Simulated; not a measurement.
## Ge4P: from a guess to a relaxed structure

Level of theory: DFT PBE, scalar-relativistic, plane waves, PAW. Cutoff 420 eV, Gaussian smearing, Γ-centred meshes. Cell and atoms relax first on a coarse mesh and then on a finer one. In between, the cell is made exact in the group found at 0.06 Å. In metals the finer mesh still leaves noise of several meV/atom or more. The steps can't lower the symmetry of their start. No spin polarisation.

A trial structure of Ge4P was built thus: species swapped into a database cell of Hg4Pt (Im-3m, No. 229), with Ge on the Hg sites and P on the Pt sites. Its size is a rough estimate.

```
Ge P
1.0
    -2.90402    2.90402    2.90402
     2.90402   -2.90402    2.90402
     2.90402    2.90402   -2.90402
Ge P
4 1
Cartesian
  1.4520 1.4520 -1.4520
  -1.4520 1.4520 1.4520
  1.4520 -1.4520 1.4520
  1.4520 1.4520 1.4520
  0.0000 0.0000 0.0000
```

Formation energies are uncorrected and refer to the elements' standard structures at the same level. The references include black phosphorus.

Question: What does it relax into?

Answer: The symmetry stays Im-3m (No. 229). The volume per atom grows by 9.1 %, from 19.6 to 21.4 Å³. The shortest distance goes from 2.51 Å (Ge–P) to 2.59 Å (Ge–P). Conventional cell: a = 5.978 Å. Ge is surrounded by 2 P at 2.59 Å and 6 Ge at 2.99 Å; around P lie 8 Ge at 2.59 Å.

```
Ge P
1.0
    -2.98917    2.98917    2.98917
     2.98917   -2.98917    2.98917
     2.98917    2.98917   -2.98917
Ge P
4 1
Direct
  0.00000 0.00000 0.50000
  0.50000 0.00000 0.00000
  0.00000 0.50000 0.00000
  0.50000 0.50000 0.50000
  0.00000 0.00000 0.00000
```

Question: How does it come out in energy, and is it a metal?

Answer: The formation energy is +0.47 eV/atom and the gap on the 10×10×10 mesh of the 5-atom cell is 0 eV (a metal).

The separate elements lie lower, so it is unstable against them.

The last run used Gaussian smearing of 0.10 eV. The cell is a metal run without spin; a magnetic state may lie lower. The reference form of P is held partly by dispersion forces, which this level lacks. A structure relaxed within its symmetry needn't be a true minimum. Another cell of Ge4P relaxed alike, in R-3m, lies 298 meV/atom lower, so this cell isn't the stable form at this level.

Wall time of the runs with 5 atoms in the input, where recorded: PBE single point, 3.6 s; PBE cell relaxation (3 runs), 16 s to 20 min each. They ran on one thread of AMD EPYC (Zen 3). Launch command: `dft run input.yaml --threads 1 --pin off --max-ram 2560MiB --backend cpu --events-out ev --progress --plain --runs-dir out`. Each time covers all that its run computed. The hosts were shared with other jobs. The program was a development build.
